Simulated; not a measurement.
# Bi2S3 — coordination and ²⁰⁹Bi quadrupole coupling

Cell: an entry of the Crystallography Open Database (COD), ions relaxed with PBE at fixed cell.

Space group Pnma (No. 62); a = 11.3160, b = 3.9709, c = 11.1780 Å.

| site | Wyckoff | site symmetry | x | y | z |
| --- | --- | --- | --- | --- | --- |
| Bi1 | 4c | .m. | 0.4878 | 0.2500 | 0.3250 |
| Bi5 | 4c | .m. | 0.3377 | 0.7500 | 0.0320 |
| S9 | 4c | .m. | 0.2838 | 0.2500 | 0.1928 |
| S13 | 4c | .m. | 0.5496 | 0.7500 | 0.1292 |
| S17 | 4c | .m. | 0.3775 | 0.7500 | 0.4441 |

One atom of each set is listed.

Level of theory: DFT, PBE, plane waves and PAW, scalar-relativistic, 420 eV cutoff, Γ-centred 3×7×3 k-points, Fermi–Dirac smearing 0.02 eV.

Q(²⁰⁹Bi) = -516.0 mb.

Problem. Order the Bi environments from the weakest to the strongest quadrupole coupling.
A. Bi5: 7 S at 2.63–3.29 Å
B. Bi1: 7 S at 2.70–3.36 Å

Solution. B (89.6 MHz, η = 0.89), A (231 MHz, η = 0.09).

Like point charges on the first shell alone (each adding as 1/d³) would give the same order.

Spin–orbit coupling is left out, which by the program's warning shifts gradients at and beside heavy atoms such as Bi by some per cent, and by up to a factor of two. Newer work puts Q(²⁰⁹Bi) near −420 mb, which would lower these couplings by about a fifth.

Timing: the run behind this (20 atoms in its input) took 4.5 min of wall time on 2 threads of Arm Neoverse N1, with a peak memory of 1.4 GiB. Launch command: `dft run input.yaml --threads 2 --pin off --max-ram 5120MiB --backend cpu --events-out ev --progress --plain --runs-dir out`. The host was shared, and the program was a development build.
